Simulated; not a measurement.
## Data sheet: O (DFT)

O:
```yaml
crystal:
  lattice:
    - [3.48638, 0.00000, 0.00000]
    - [0.00000, 3.50539, 0.00000]
    - [-1.51596, 0.00000, 4.24546]
  atoms:
    - { symbol: O, position: [0.93814, 0.00000, 0.85779] }
    - { symbol: O, position: [0.06186, 0.00000, 0.14221] }
    - { symbol: O, position: [0.43814, 0.50000, 0.85779] }
    - { symbol: O, position: [0.56186, 0.50000, 0.14221] }
```
The run is spin-polarised; directions of the spins, atom by atom: ↑ ↑ ↓ ↓.

Space group C2/m (No. 12), as in α-O2, but collapsed at this level: the molecules sit much closer together within the layers, and the crystal is much denser, than in real α-O2; conventional cell a = 3.4864 Å, b = 3.5054 Å, c = 4.5080 Å, α = 90.00°, β = 109.65°, γ = 90.00°.

Method: plane-wave PAW PBEsol. The cell and atoms are relaxed at this level. Other levels are named where they apply.

### Cell and energy

- Volume per atom = 12.97 Å³
- Density = 2.05 g/cm³

### Electronic structure

- Band gap = 1.17 eV (direct)
- Valence-band maximum = at D (k = 0.000, 0.500, 0.500 in fractions of the reciprocal vectors)
- Conduction-band minimum = at D (k = 0.000, 0.500, 0.500 in fractions of the reciprocal vectors)

### Magnetism

- Magnetic order: antiferromagnetic
- Net moment: 0.00 μB per atom

Symmetry was held in the PBEsol relaxation, as lowered by the spin order. Spin order of the final state: antiferromagnetic, chosen from 5 collinear starts compared on coarse meshes (ties went to the first, and starts can fall back to one state), not a proven ground state. Textbook magnetic order: antiferromagnetic. The substance is a gas or liquid at ambient conditions; this is its low-temperature solid. No Hubbard U is applied. No dispersion correction is applied, but its lack doesn't explain the too dense cell, since dispersion would pull the molecules closer still. The gap belongs to this collapsed cell, not to α-O2 at its measured density. Point labels and valley counts follow the cell and symmetry of the run, lower than the named group.

Potentials: the earlier of the program's two PAW sets. The files were generated under PBE; for other functionals the program regenerates the frozen cores, and for LDA and PBEsol the local potential too.
